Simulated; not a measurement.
The relaxed structure here is a generated cell of WS2: the first start was made by placing the elements on the sites of a structure type, and the end was not matched to a known phase here, so it may be hypothetical. Known forms of WS2 include space group No. 194.

A relaxed structure of WS2. Method: r2SCAN (plane waves to 500 eV, PAW, scalar-relativistic).

```xyz
6
Lattice="5.8313 0.0000 0.0000 0.0000 5.8313 0.0000 0.0000 0.0000 3.2470" Properties=species:S:1:pos:R:3 pbc="T T T"
W      2.9157     2.9157     1.6235
W      0.0000     0.0000     0.0000
S      4.5934     4.5934     1.6235
S      1.6777     4.1536     0.0000
S      4.1536     1.6777     0.0000
S      1.2379     1.2379     1.6235
```

Problem. Find the space group and the Wyckoff positions (tolerance 0.01 Å).

Solution. Space group P4₂/mnm (No. 136); a = b = 5.831 Å, c = 3.247 Å, α = β = γ = 90.00°

```csv
atom,site,symmetry,x,y,z
W,2a,m.mm,0.0000,0.0000,0.0000
S,4g,m.2m,0.2123,0.2123,0.5000
```

This is the rutile type.

Problem. Give the shortest distances between elements (the closest pairs, up to four, under 3.6 Å).

Solution. S–W 2.37 Å; W–W 3.25 Å; S–S 3.25 Å.

```json
{
  "volume_per_atom": "18.40 Å³",
  "band_gap": "zero (metallic)",
  "Density of states at the Fermi level": "about 0.53 states/eV/atom (0.05 eV Fermi–Dirac broadening, 8×8×14 k-mesh)"
}
```

No spin polarisation in the result.

The run could not lower the symmetry of its start; a shaken copy of this end point relaxes with r2SCAN to Pnnm (No. 58), 0.03 eV/atom lower.
